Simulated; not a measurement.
BaZrO3:
```xyz
10
Lattice="-2.9727 2.9727 4.2060 2.9727 -2.9727 4.2060 2.9727 2.9727 -4.2060" Properties=species:S:1:pos:R:3 pbc="T T T"
Ba     0.0000     2.9727     2.1030
Ba     2.9727     0.0000     2.1030
Zr     0.0000     0.0000     0.0000
Zr     0.0000     0.0000     4.2060
O      0.0000     0.0000     6.3090
O      0.0000     0.0000     2.1030
O      4.4166     1.4439     0.0000
O     -1.4439     1.5289     4.2060
O      1.5289     1.4439     4.2060
O      1.4439     1.5289     0.0000
```

Relaxed with r²SCAN. Special points in fractions of this cell's reciprocal vectors: Γ (0.000, 0.000, 0.000); X (0.000, 0.000, 0.500); P (0.250, 0.250, 0.250); N (0.000, 0.500, 0.000); M (0.500, 0.500, -0.500); S (0.375, 0.625, -0.375); S0 (-0.375, 0.375, 0.375); R (-0.250, 0.250, 0.500); G (0.500, 0.500, -0.250).

Question: List the band energies nearest the valence-band maximum at these points for the unnamed program at the r²SCAN level (PAW).

Answer: In eV from the valence-band maximum; about four levels below and three above (degenerate sets whole), none deeper than 8.9 eV; points with the same levels are listed once.

```json
[
 {"k": "Γ", "below": "-0.22 -0.22 -0.22 -0.01 0.00 0.00", "above": "3.74 3.74 3.75"},
 {"k": "X", "below": "-0.82 -0.46 -0.46 -0.04", "above": "4.10 6.16 6.17 6.17 6.17"},
 {"k": "P", "below": "-0.69 -0.69 -0.43 -0.43", "above": "5.12 5.12 6.15 6.15"},
 {"k": "N", "below": "-0.65 -0.65 -0.53 -0.53", "above": "5.50 5.50 5.50 5.50"},
 {"k": "M", "below": "-0.82 -0.46 -0.46 -0.04", "above": "4.10 6.11 6.11"},
 {"k": "S", "below": "-0.93 -0.83 -0.76 -0.20", "above": "4.67 5.82 5.84"},
 {"k": "R", "below": "-0.69 -0.69 -0.43 -0.43", "above": "5.12 5.13 6.14"}
]
```

Space group I4/mcm (nearly cubic perovskite). The cell lies within 0.15 Å of space group Pm-3m (cubic perovskite), so the lower symmetry may be a remainder of the relaxation. The cell was relaxed with r²SCAN under the symmetry of its start. No spin polarisation was allowed. Spin–orbit coupling is left out wherever it is not named.

Potentials: the later of the program's two PAW sets.
